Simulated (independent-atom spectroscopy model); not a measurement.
Simulated without chemical shifts from Dirac-Slater cross sections, dipole angular factors and TPP-2M paths; analyser transmission is flat. The TPP-2M gap parameter is set to 0, which shortens the paths if the solid is an insulator. Listed are full shells bound by more than 14 eV, with kinetic energy above 150 eV and area above 1 % of the strongest (a doublet is listed only if both partners pass the cuts on binding and kinetic energy, and then whole if its stronger partner passes 1 %); Auger lines and the 2s levels of N, O and F are left out, and shallow levels are bands in real solids. Conditions: photon energy 1253.6 eV, 45° between source and analyser; density 7.828 g/cm³.

**Question.** Every element of the compound shows at least one peak. Which elements are present, and in what ratio?

```
binding energy (eV)  relative intensity
               47.2                25.1
               82.3                 9.7
               85.4                 4.0
               92.5                 2.8
              182.0                 2.4
              229.0                0.69
              333.1                31.3
              342.4                24.3
              638.7               100.0
              649.9                51.0
              675.2                12.6
              712.1                 8.2
              769.1                31.5
```

In this model the signal per atom, relative to the largest, is 0.267 for the peak at 638.7, 1.00 for the peak at 333.1.

**Answer.** ThMn₁₂. Assignments: 47.2 Mn 3p, 82.3 Mn 3s, 85.4 Th 5d5/2, 92.5 Th 5d3/2, 182.0 Th 5p3/2, 229.0 Th 5p1/2, 333.1 Th 4f7/2, 342.4 Th 4f5/2, 638.7 Mn 2p3/2, 649.9 Mn 2p1/2, 675.2 Th 4d5/2, 712.1 Th 4d3/2, 769.1 Mn 2s. Intensity over signal per atom gives Mn 100.0/0.267 ≈ 380, Th 31.3/1.00 ≈ 31, in the ratio 12 : 1.
